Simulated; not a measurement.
GaGeTe:
```yaml
crystal:
  lattice:
    - [2.02653, 1.17002, 11.73983]
    - [-2.02653, 1.17002, 11.73983]
    - [0.00000, -2.34003, 11.73983]
  atoms:
    - { symbol: Ga, position: [0.25315, 0.25315, 0.25315] }
    - { symbol: Ga, position: [0.74685, 0.74685, 0.74685] }
    - { symbol: Ge, position: [0.32203, 0.32203, 0.32203] }
    - { symbol: Ge, position: [0.67797, 0.67797, 0.67797] }
    - { symbol: Te, position: [0.11588, 0.11588, 0.11588] }
    - { symbol: Te, position: [0.88412, 0.88412, 0.88412] }
```

Relaxed with r²SCAN+D4. Special points in fractions of this cell's reciprocal vectors: Γ (0.000, 0.000, 0.000); T (0.500, 0.500, 0.500); H2 (0.827, 0.173, 0.500); H0 (0.500, -0.173, 0.173); L (0.500, 0.000, 0.000); S0 (0.337, -0.337, 0.000); S2 (0.663, 0.000, 0.337); F (0.500, 0.000, 0.500).

### Question
List the band energies nearest the valence-band maximum at these points for the unnamed program at the r²SCAN+D4 level (PAW).

### Answer
In eV from the valence-band maximum; about four levels below and three above (degenerate sets whole), none deeper than 8.9 eV; points with the same levels are listed once.

```csv
k,below,above
Γ,-1.27 -1.27 -1.14 -0.78 -0.78,0.69 1.64 1.93
T,-1.37 -1.37 -0.75 -0.75 0.00,0.55 1.18 1.90
H2,-3.07 -2.81 -2.54 -2.33,1.62 1.88 2.77
L,-2.92 -2.80 -2.09 -2.00,1.19 1.26 1.45
S0,-2.99 -2.89 -2.52 -2.34,1.61 1.87 3.00
F,-2.72 -2.64 -2.17 -1.70,0.67 1.31 1.41
```

Space group R-3m. The first step of the workflow began from a Materials Project structure, measured or hypothetical; the Crystallography Open Database copy checked does not list it. Whether it is the stable phase at ambient conditions was not checked. The cell was relaxed with r²SCAN+D4 under the symmetry of its start; its stability against distortions is not shown here. Scalar-relativistic: spin–orbit coupling is off unless named, which matters more the heavier the elements.

Potentials: the later of the program's two PAW sets.
